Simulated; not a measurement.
**How far is this In6O from the hull?**

Method: DFT PBE, scalar-relativistic, plane waves, PAW. All cells share a 420 eV cutoff and Γ-centred k meshes spaced about 0.3 Å⁻¹ or finer (0.25 for metals, 2π included). No spin polarisation.

The zero of energy is the elements' standard structures at the same level (O₂ as a molecule); no fitted shifts are applied.

All energies are static (0 K, no zero-point motion).

The competitors are the elements and 4 reference phases of this chemical system (from databases or known types: In2O, In2O3, InO, InO2), relaxed at the same level; other known phases may be missing.

The candidate was reached from: a relaxed cell, shaken at random and relaxed again.

```yaml
crystal:
  lattice:
    - [3.38303, 0.00000, 0.00000]
    - [-1.69152, 2.92979, 0.00000]
    - [0.00000, 0.00000, 17.52407]
  atoms:
    - { symbol: In, position: [0.00000, 0.00000, 0.10329] }
    - { symbol: In, position: [0.33333, 0.66667, 0.91009] }
    - { symbol: In, position: [0.33333, 0.66667, 0.26625] }
    - { symbol: In, position: [0.00000, 0.00000, 0.58498] }
    - { symbol: In, position: [0.66667, 0.33333, 0.42509] }
    - { symbol: In, position: [0.33333, 0.66667, 0.73840] }
    - { symbol: O, position: [0.00000, 0.00000, 0.97190] }
```

Question: Where does it stand against these competitors?

Answer: Not stable. Its formation energy is -0.317 eV/atom. The lowest competing mixture at this composition is this:

```json
{"phase": "In", "space group": "-", "source": "element", "share of atoms": "0.7619", "ΔE_f (eV/atom)": "-0.0017"}
{"phase": "In2O3", "space group": "Ia-3 (No. 206)", "source": "Materials Project", "share of atoms": "0.2381", "ΔE_f (eV/atom)": "-1.556"}
```

The lowest database cell of In (-0.0017) lies slightly below the reference, hence the non-zero entry.

The mixture lies at -0.372 eV/atom, and the candidate lies 55 meV/atom above it (54 meV/atom from unrounded values). The candidate matches no cell in the subsets of the Crystallography Open Database and the Materials Project at hand. It is metastable at best. Phonons aren't part of this comparison.
